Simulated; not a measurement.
Bi3BTeO9: Electric field gradients

The cell is a measured structure from the Crystallography Open Database (COD), ions relaxed with PBE at fixed cell.

Space group P6_3 (No. 173); a = 8.7510, c = 5.8981 Å, γ = 120.00°.

| site | Wyckoff | site symmetry | x | y | z |
| --- | --- | --- | --- | --- | --- |
| B | 2a | 3.. | 0.0000 | 0.0000 | 0.4249 |
| Bi | 6c | 1 | 0.2935 | 0.3491 | 0.1119 |
| Te | 2b | 3.. | 0.6667 | 0.3333 | 0.0813 |
| O11 | 6c | 1 | 0.4586 | 0.2466 | 0.2717 |
| O17 | 6c | 1 | 0.5381 | 0.4147 | 0.8884 |
| O23 | 6c | 1 | 0.1047 | 0.1812 | 0.4319 |

One atom of each set is listed.

All values are calculated (DFT, r2SCAN, plane waves and PAW, scalar-relativistic, 500 eV cutoff, Γ-centred 3×3×4 k-points, Fermi–Dirac smearing 0.02 eV), not measured.

Conventions: |V_zz| ≥ |V_yy| ≥ |V_xx|, η = (V_xx − V_yy)/V_zz, C_Q = eQV_zz/h.

10B: I = 3, Q = 84.59 mb; Bi-209: I = 9/2, Q = -516.0 mb; 17O: I = 5/2, Q = -25.58 mb. Quadrupole moments are those of Pyykkö's year-2017 table.

**Question.** What field gradients does the calculation give at each kind of site?

**Answer.** 

```tsv
site	atoms	first shell	V_zz (10²¹ V/m²)	η	C_Q (MHz)
B	2	3 O at 1.38 Å	2.64	0.00	5.40
Bi	6	6 O at 2.25–2.48 Å	-25.6	0.36	319
Te	2	6 O at 1.94–1.97 Å	1.38	0.00	–
O11	6	1 Te at 1.94 Å, 2 Bi at 2.25–2.48 Å	10.51	0.80	-6.50
O17	6	1 Te at 1.97 Å, 1 Bi at 2.33 Å; also 2 Bi at 2.46–3.17 Å	9.53	0.74	-5.90
O23	6	1 B at 1.38 Å; also 3 Bi at 2.33–3.04 Å	-5.58	0.32	3.45
```

An axis of threefold or higher order runs through B and Te, so V_zz lies along it and η is zero. At O17 V_zz points along the shorter of its two bonds, to Te (within 6°).

Te has no stable isotope with a ground-state quadrupole moment in the table, so no C_Q is given.

The largest force is 0.5 eV/Å, so the atoms aren't at the calculated equilibrium and relaxing them would move these values. Spin–orbit coupling is left out, which by the program's warning shifts gradients at and beside heavy atoms such as Bi by some per cent, and by up to a factor of two.

Timing: the run behind this (28 atoms in its input) took 2.4 min on one thread of Arm Neoverse V2, with a peak memory of 1.5 GiB. Launch command: `dft run input.yaml --threads 1 --pin off --max-ram 3072MiB --backend cpu --events-out ev --progress --plain --runs-dir out`. The host was shared with other jobs. The program was a development build.
